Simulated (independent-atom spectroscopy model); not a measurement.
## X-ray reflectivity of SrTiO₃ / In / Sn / Si

Model calculation of the specular X-ray reflectivity by Parratt recursion with Névot-Croce roughness and Henke factors; no beam divergence or background; θ is the grazing angle of incidence, not 2θ. Photon energy 8047.8 eV; layers from the top.

```
 layer  density (g/cm³)  thickness (nm)  roughness of its top (nm)
SrTiO₃             4.81            4.37                       0.86
    In             6.41            50.5                       0.18
    Sn             6.39            6.44                       0.76
    Si             2.33       substrate                       0.77
```

(θ (°), log₁₀ R): (0.070, -0.01), (0.090, -0.01), (0.110, -0.02), (0.130, -0.02), (0.150, -0.03), (0.170, -0.03), (0.190, -0.04), (0.210, -0.04), (0.230, -0.05), (0.250, -0.06), (0.270, -0.08), (0.290, -0.11), (0.310, -0.15), (0.330, -0.26), (0.350, -0.53), (0.370, -0.86), (0.390, -1.06), (0.410, -1.37), (0.430, -1.44), (0.450, -1.86), (0.470, -1.74), (0.490, -2.17), (0.510, -2.22), (0.530, -2.17), (0.550, -2.92), (0.570, -2.48), (0.590, -2.60), (0.610, -3.48), (0.630, -2.69), (0.650, -2.89), (0.670, -3.72), (0.690, -2.84), (0.710, -3.01), (0.730, -3.84), (0.750, -2.96), (0.770, -3.00), (0.790, -3.81), (0.810, -3.13), (0.830, -2.99), (0.850, -3.57), (0.870, -3.40), (0.890, -3.06), (0.910, -3.36), (0.930, -3.74), (0.950, -3.23), (0.970, -3.27), (0.990, -3.82), (1.010, -3.52), (1.030, -3.32), (1.050, -3.67)

The reflectivity stays below one half from 0.35° on. Away from its ends the grid shows 10 minima deeper than 0.02 in log₁₀ R, and log₁₀ R is -3.7 at 1.05°. Above the critical angle this step would barely resolve the fastest fringes.
